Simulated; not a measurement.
SiC3:
```xyz
4
Lattice="2.7834 0.0000 0.0000 0.0000 2.7834 0.0000 0.0000 0.0000 4.0971" Properties=species:S:1:pos:R:3 pbc="T T T"
C      0.0000     0.0000     0.0000
C      0.0000     1.3917     3.2342
Si     1.3917     1.3917     2.0485
C      1.3917     0.0000     0.8629
```

Relaxed with PBEsol. Special points in fractions of this cell's reciprocal vectors: Γ (0.000, 0.000, 0.000); X (0.000, 0.500, 0.000); M (0.500, 0.500, 0.000); Z (0.000, 0.000, 0.500); R (0.000, 0.500, 0.500); A (0.500, 0.500, 0.500).

Q: List the band energies nearest the valence-band maximum at these points for DFT-PBEsol with PAW potentials.

A: In eV from the valence-band maximum; about four levels below and three above (degenerate sets whole), none deeper than 8.9 eV; points with the same levels are listed once.

```
k                          below           above
-  -----------------------------  --------------
Γ    -5.63 -5.63 -0.73 0.00 0.00  1.64 2.79 4.98
X        -6.56 -6.41 -4.19 -0.82  4.65 5.70 5.83
M        -6.34 -5.47 -5.47 -3.96  1.40 1.40 1.81
Z  -5.21 -5.21 -4.18 -1.43 -1.43  2.55 2.90 5.79
R        -4.07 -2.83 -2.38 -0.70  2.88 5.42 5.96
A        -7.17 -6.89 -6.89 -6.53  5.12 5.12 5.81
```

Space group P-4m2. The start of the workflow was typed in or built on a structure type; neither database checked (COD, Materials Project) lists it. Its standing as an ambient phase is unchecked. The cell was relaxed with PBEsol under the symmetry of its start; its stability against distortions is not shown here. Its formation energy is positive at this level, so the cell may be metastable or incomplete.

Potentials: the earlier of the program's two PAW sets. The files were generated under PBE; for other functionals the program regenerates the frozen cores, and for LDA and PBEsol the local potential too.
